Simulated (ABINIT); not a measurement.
ABINIT input for Al, PBE with JTH PAW datasets:

```
pp_dirpath "./pseudo"
pseudos "Al.GGA_PBE-JTH.xml"

acell 3*1.0 angstrom
rprim
    2.827079957335     0.000000000000     0.000000000000
   -1.413539978667     2.448323061582     0.000000000000
    0.000000000000     0.000000000000     9.185990000000
ntypat 1
znucl 13
natom 4
typat 1 1 1 1
xred
    0.000000000000     0.000000000000     0.000000000000
    0.000000000000     0.000000000000     0.500000000000
    0.333333333333     0.666666666667     0.250000000000
    0.666666666667     0.333333333333     0.750000000000
tolsym 1e-5
chksymtnons 0
chkprim 0

ecut 20
pawecutdg 40
pawovlp 20
ngkpt 16 16 5
nshiftk 1
shiftk 0 0 0
nband 9
occopt 3
tsmear 0.003
tolvrs 1e-10
nstep 90

nucefg 2
quadmom 0.1466
nucfc 1
prtwf 0
prtden 0
prteig 0
prtebands 0
prtgsr 0
```

Geometry: a computed entry of the Materials Project; it was not checked against measured cells. It is Al in P6₃/mmc; whether this form has been observed was not checked. Stability against distortions was not tested.

Each row changes or adds one setting. The quadmom values are sizes without sign and don't touch the SCF cycle. The limit is 90 steps.  The run is metallic or nearly gapless at this level (smeared occupations).

| setting typed | SCF steps | k-points | converged |
|---|---|---|---|
| as in the input | 8 | 90 | yes |
| diemac = 1000 | 8 | 90 | yes |
| diemac = 4 | 9 | 90 | yes |
| diemix = 0.2 | 19 | 90 | yes |
| diemix = 0.4 | 10 | 90 | yes |
| iscf = 2 | 17 | 90 | yes |
| iscf = 3 | 12 | 90 | yes |
| iscf = 7 | 9 | 90 | yes |
| npulayit = 3 | 8 | 90 | yes |

Fewest SCF steps among converged rows: 8 (as in the input, diemac = 1000, npulayit = 3); most steps: 19 (diemix = 0.2). Steps of different solvers differ in work.
